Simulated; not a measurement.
MgSe:
```cif
data_Mg4Se4
_chemical_formula_sum 'Mg4 Se4'
_space_group_name_H-M_alt 'F-43m'
_space_group_IT_number 216
_space_group_name_Hall 'F -4 2 3'
_cell_length_a 5.87137
_cell_length_b 5.87137
_cell_length_c 5.87137
_cell_angle_alpha 90.000
_cell_angle_beta 90.000
_cell_angle_gamma 90.000
loop_
_atom_site_label
_atom_site_type_symbol
_atom_site_symmetry_multiplicity
_atom_site_Wyckoff_symbol
_atom_site_fract_x
_atom_site_fract_y
_atom_site_fract_z
_atom_site_occupancy
Mg1 Mg 4 a 0.00000 0.00000 0.00000 1
Se1 Se 4 c 0.25000 0.25000 0.25000 1
```
(The calculation used a cell of 2 atoms; values per cell refer to that cell.)

Relaxed with LDA.

Question: Give the optical modes at the zone centre with their infrared and Raman activity from DFPT, LDA in a plane-wave PAW code.

Answer: Transverse frequencies, without the LO–TO term; a row sums one degenerate level.

```
ω (cm⁻¹)  degeneracy  IR ((D/Å)²/amu)  Raman (Å⁴/amu)  activity  symmetry
--------  ----------  ---------------  --------------  --------  --------
279                3            13.07              12  IR+Raman        T2
```

Question: How high does the top mode go among those that the LO–TO term moves?

Answer: 341 cm⁻¹ for q along x.

The workflow started from a Materials Project entry (that database holds measured and hypothetical structures alike); the Crystallography Open Database copy checked does not list it. COD files the formula under space group No. 225. Whether it is the stable phase at ambient conditions was not checked. Symmetry was held in the LDA relaxation; whether a distortion lowers the energy is not shown.

Potentials: the later of the program's two PAW sets.
